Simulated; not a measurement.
Input:

MoS₂:
Space group P-6m2 (No. 187); a = 3.1722 Å, b = 3.1722 Å, c = 6.8686 Å, α = 90.00°, β = 90.00°, γ = 120.00°

```csv
atom,site,symmetry,x,y,z
Mo,1a,-6m2,0.0000,0.0000,0.0000
S,2h,3m.,0.3333,0.6667,0.2263
```

This is the r²SCAN+D4-relaxed structure.

**Question.** All from DFT-r²SCAN+D4 with PAW potentials, unless another level is named. Give the electronic dielectric constant ε∞ (DFPT).

**Answer.** 13.2 (xx = yy), 3.95 (zz).

**Question.** Predict the Bader charges.

**Answer.** Mo +1.32, S -0.66 e.

The first step of the workflow began from a Materials Project structure, measured or hypothetical; the Crystallography Open Database copy checked does not list it. It is not the phase usual at ambient conditions (space group No. 160, 194). The cell keeps a stress of up to 0.2 GPa. The r²SCAN+D4 relaxation kept the symmetry of its start. At this level the phase is mechanically unstable. The run is not spin-polarised. Spin–orbit coupling is left out wherever it is not named.

Potentials: the later of the program's two PAW sets.
